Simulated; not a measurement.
A: AlCr2C (MAX-211 type, space group P6_3/mmc), a = b = 2.8403 Å, c = 12.7048 Å, α = β = 90.00°, γ = 120.00°
B: hypothetical LaNbN3 (space group R3c), a = b = 5.8016 Å, c = 14.0658 Å, α = β = 90.00°, γ = 120.00°
C: hypothetical AlP (space group P6_422), a = b = 3.8509 Å, c = 8.6903 Å, α = β = 90.00°, γ = 120.00°
D: hypothetical ZnSe (space group Pnma), a = 7.530 Å, b = 4.146 Å, c = 6.958 Å, α = β = γ = 90.00°
E: NiGe (MnP type, space group Pnma), a = 5.4074 Å, b = 3.4734 Å, c = 5.8467 Å, α = β = γ = 90.00°

Scan: energy against volume (even scaling of the relaxed cell, symmetry kept). All come from one method, each on a k mesh of its own. AlCr2C is run without spin polarisation. AlP was placed on the given prototype; in this space group it isn't among the measured cells at hand, so it is a hypothetical phase, unless it forms under other conditions; the measured ambient cells at hand have space group No. 216. All were relaxed with their symmetry unable to fall. LaNbN3 is run without spin polarisation. LaNbN3 was placed on the given prototype; in this space group it isn't among the measured cells at hand, so it is a hypothetical phase, unless it forms under other conditions. NiGe is run without spin polarisation. Relaxed NiGe has the space group of a phase filed in the COD or a table of measured cells, and wasn't matched to it further. The relaxation of AlP began in P3_121 and ended in this group. ZnSe was placed on the given prototype; in this space group it isn't among the measured cells at hand, so it is a hypothetical phase, unless it forms under other conditions; the measured ambient cells at hand have space group No. 186 or 216.

Q: Put the candidates in order of bulk modulus at fixed cell shape (fitted), highest first, for PBE (plane waves to 420 eV, PAW, scalar-relativistic).

A: A (188 GPa), B (158 GPa), E (135 GPa), C (91.1 GPa), D (41.4 GPa)

(Under strain, the slope of the energy per volume gives the stress and its curvature an elastic modulus.)
